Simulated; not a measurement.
Ru:
```xyz
2
Lattice="3.9612 0.0000 0.0000 -1.9806 3.4305 0.0000 0.0000 0.0000 26.0000" Properties=species:S:1:pos:R:3 pbc="T T F"
Ru     0.0000     2.2870    13.0000
Ru     1.9806     1.1435    13.0000
```
Free-standing layer in the xy plane with vacuum along z and no interaction between images.

Relaxed with PBE. Special points in fractions of this cell's reciprocal vectors: Γ (0.000, 0.000, 0.000); M (0.500, 0.000, 0.000); K (0.333, 0.333, 0.000).

Task: List the band energies nearest the Fermi level at these points for PBE with spin–orbit coupling (plane waves, PAW).

Result: In eV from the Fermi level; about four levels below and three above (degenerate sets whole), none deeper than 8.9 eV; points with the same levels are listed once.

```
k                    below                above
-  -----------------------  -------------------
Γ  -1.71 -1.71 -1.69 -1.69  0.59 0.59 0.74 0.74
M  -0.40 -0.40 -0.22 -0.22  0.87 0.87 1.42 1.42
K  -0.27 -0.27 -0.21 -0.21  1.73 1.73 2.45 2.45
```

Space group P6/mmm (flat honeycomb-type). The layer was typed in or built on a layer type; whether it exists free-standing was not checked. It is flat by the symmetry kept. The cell was relaxed with PBE under the symmetry of its start. At this level the flat layer is dynamically unstable (imaginary phonons). The workflow began spin-polarised and lost its moments.

Potentials: the later of the program's two PAW sets.
